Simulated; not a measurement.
SiGe (wurtzite, P6_3mc) under volume change, r²SCAN in a plane-wave PAW code, shape and atoms relaxed at each volume.

```
V (Å³/atom)  E − E(relaxed) (meV/atom)  P (GPa)  gap on the k-mesh (eV)
-----------  -------------------------  -------  ----------------------
19.377                            53.9     9.81                    0.50
20.016                            22.6     6.00                    0.56
20.655                             5.3     2.76                    0.61
21.294                             0.0     0.00                    0.66
21.932                             4.8    -2.34                    0.70
22.571                            18.2    -4.32                    0.61
23.210                            38.8    -5.99                    0.52
```

Q: What does a third-order Birch–Murnaghan fit give for V₀, B₀ and B′?

A: V₀ = 21.29 Å³/atom, B₀ = 84.3 GPa, B′ = 4.5.

The first step of the workflow began from a Materials Project structure, measured or hypothetical; the Crystallography Open Database copy checked does not list it. Whether it is the stable phase at ambient conditions was not checked. The r²SCAN relaxation kept the symmetry of its start; of distortions, only those at the zone centre were tested. Scalar-relativistic: spin–orbit coupling is off unless named, which matters more the heavier the elements.

Potentials: the earlier of the program's two PAW sets. The files were generated under PBE; for other functionals the program regenerates the frozen cores, and for LDA and PBEsol the local potential too.
